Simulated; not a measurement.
The relaxed structure here is a generated cell of TiSi2: the first start was made by a random draw of sites in a space group, and the end was not matched to a known phase here, so it may be hypothetical. Known forms of TiSi2 include space group No. 63, 70.

The end point of a relaxation of TiSi₂. Space group Cmmm (No. 65). Level of theory: PBE (plane waves to 420 eV, PAW, scalar-relativistic).

Space group Cmmm (No. 65); a = 4.007 Å, b = 6.816 Å, c = 4.658 Å, α = 90.00°, β = 90.00°, γ = 90.00°

| atom | site | symmetry | x | y | z |
|---|---|---|---|---|---|
| Si | 4i | m2m | 0.0000 | 0.1677 | 0.0000 |
| Ti | 2d | mmm | 0.5000 | 0.5000 | 0.5000 |
(The calculation used a cell of 3 atoms; values per cell refer to that cell.)

```json
{
  "volume_per_atom": "21.20 Å³",
  "band_gap": "zero (metallic)",
  "Density of states at the Fermi level": "about 0.93 states/eV/atom (0.05 eV Fermi–Dirac broadening, 13×13×10 k-mesh)",
  "shortest_distances": "Si–Si 2.29 Å; Si–Ti 2.59 Å",
  "k-mesh": "13×13×10"
}
```

No spin polarisation in the result. A magnetic state may lie lower.

The run could not lose the symmetry of its start: the end is stationary, and may be a saddle point rather than a minimum.
